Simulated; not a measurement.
How much do the gradients of LiAu₄Se₄Cl₄O₁₂ depend on the method?

Cell: a Materials Project structure (computed, not necessarily an observed phase), taken as it stands.

```
Li Se Au Cl O
1.0
     4.76084    0.00000    0.00000
     0.31641   10.07456    0.00000
     1.17739    1.79327   10.85929
Li Se Au Cl O
1 4 4 4 12
Direct
  0.53621 0.23738 0.87089
  0.72858 0.86095 0.27167
  0.22557 0.72487 0.89915
  0.83655 0.29050 0.10798
  0.19152 0.14188 0.70412
  0.01496 0.58553 0.17851
  0.01656 0.00842 0.99586
  0.01467 0.42423 0.81922
  0.96196 0.99341 0.49675
  0.42143 0.46151 0.68027
  0.65815 0.50177 0.32493
  0.21291 0.19018 0.43004
  0.70617 0.79906 0.55835
  0.68401 0.95332 0.12737
  0.69667 0.35204 0.96990
  0.02973 0.76241 0.24322
  0.10659 0.18247 0.05858
  0.09003 0.40953 0.11415
  0.94480 0.83611 0.93303
  0.32889 0.65977 0.04378
  0.90693 0.23626 0.75579
  0.91519 0.98883 0.31850
  0.97600 0.61679 0.87027
  0.31605 0.07291 0.84837
  0.00764 0.00361 0.67692
```

Atom numbers follow the list; atoms alike are taken as one site, whose name carries the number of the first.

First run. Level of theory: DFT, PBE, plane waves and PAW, scalar-relativistic, 420 eV cutoff, Γ-centred 7×4×3 k-points, Fermi–Dirac smearing 0.05 eV.

| site | atom | V_zz (10²¹ V/m²) | η |
| --- | --- | --- | --- |
| Se2 | 2 | -29.7 | 0.11 |
| Se3 | 3 | -30.6 | 0.13 |
| Se4 | 4 | -29.9 | 0.14 |
| Se5 | 5 | -30.4 | 0.20 |
| Au6 | 6 | 9.03 | 0.93 |
| Au7 | 7 | 5.95 | 0.66 |
| Au8 | 8 | 6.50 | 0.69 |
| Au9 | 9 | 11.88 | 0.78 |
| Cl10 | 10 | 24.2 | 0.14 |
| Cl11 | 11 | 29.7 | 0.01 |
| O15 | 15 | 12.77 | 0.65 |
| O18 | 18 | 14.98 | 0.95 |
| O21 | 21 | 13.26 | 0.81 |
| O22 | 22 | 14.60 | 0.98 |

Second run. The same atoms and settings, except that the functional is r2SCAN and the cutoff is 500 eV.

Task: What does the second run give?

Result: 

```
site  atom   V_zz     η  change of V_zz
 Se2     2  -31.7  0.10           -2.05
 Se3     3  -32.6  0.12           -1.97
 Se4     4  -31.9  0.13           -1.97
 Se5     5  -32.6  0.20           -2.17
 Au6     6   5.85  0.64           -3.18
 Au7     7   8.75  0.83           +2.80
 Au8     8  -8.08  0.27               –
 Au9     9   8.69  0.17           -3.19
Cl10    10   23.5  0.13           -0.70
Cl11    11   29.2  0.01           -0.54
 O15    15  13.50  0.60           +0.73
 O18    18  15.49  0.95           +0.51
 O21    21  13.95  0.78           +0.69
 O22    22  15.17  0.99           +0.57
```

The largest change of V_zz along a kept axis is on Au9, from 11.88 to 8.69. The whole tensor moves most on Au7, by 5.64 along its most changed direction. In per cent, |V_zz| changes by +6 to +7 on Se, -35 to +47 on Au, -3 to -2 on Cl, +3 to +6 on O (all sites that start above 2, bar those whose gradient vanishes or changes sign or whose main axis turns by over 40°). Where |V_zz| stays above 0.1 and the axes keep their order, η moves most on Au9, from 0.78 to 0.17. On Au8 the largest principal value lies along another axis in the second run, so the two V_zz can't be compared directly. The table leaves out 11 of the 25 sites, with |V_zz| up to 29.20; their tensors move by 0.82 at most along any direction. The statements above cover all sites.

The run finds no gap above 0.1 eV (a metal, or nearly one), so the gradients can move by 10 % or more with the k-mesh. Spin–orbit coupling is left out, which by the program's warning shifts gradients at and beside heavy atoms such as Au by some per cent, and by up to a factor of two.
For the first run: The largest force is 0.3 eV/Å, so the atoms aren't at the calculated equilibrium and relaxing them would move these values. With these PAW files V_zz is typically within 2 to 3 % of all-electron values, but misses above 10 % occur on Li.
For the second run: The largest force is 1.2 eV/Å, so the atoms aren't at the calculated equilibrium and relaxing them would move these values. With these PAW files V_zz is typically within 2 to 3 % of all-electron values, but misses above 10 % occur on Au, Li.

Of two timed runs behind this (inputs of 25 atoms), the shorter took 14 min of wall time and the longer 22 min, on 2 threads of Intel Xeon at 2.5 GHz (Skylake/Cascade Lake). Launch command: `dft run input.yaml --threads 2 --pin off --max-ram 5120MiB --backend cpu --events-out ev --progress --plain --runs-dir out`. The hosts were shared, and the program was a development build.
